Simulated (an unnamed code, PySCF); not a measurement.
**Question.** Name substances whose values fall in all of these windows: highest occupied level -17 to -12 eV (CAM-B3LYP/def2-TZVPD, PySCF); vertical ionisation energy (to the doublet) 12 to 18 eV (CCSD(T)/CBS(def2-TZVPPD,def2-QZVPPD), the unnamed code); orbital gap 3.9 to 5.6 eV (CAM-B3LYP/def2-TZVPD, PySCF).

**Answer.** This is not unique; one that fits is 

```json
[
 {"substance": "HgI+ (SMILES [I][Hg+])", "highest occupied level": "-14.60 eV", "vertical ionisation energy (to the doublet)": "15.64 eV", "orbital gap": "4.81 eV", "conditions": "gas phase, geometry B3LYP-D3(BJ)/def2-TZVP; geometry B3LYP-D3(BJ)/def2-TZVP (unnamed code). Frozen core, no spin-orbit coupling"},
 {"substance": "IZn+ (SMILES [Zn+][I])", "highest occupied level": "-14.55 eV", "vertical ionisation energy (to the doublet)": "15.57 eV", "orbital gap": "5.11 eV", "conditions": "gas phase, geometry r2SCAN-D4/def2-TZVP; geometry B3LYP-D3(BJ)/def2-TZVP (unnamed code). Frozen core, no spin-orbit coupling"}
]
```

Stability and synthesis are not judged here.
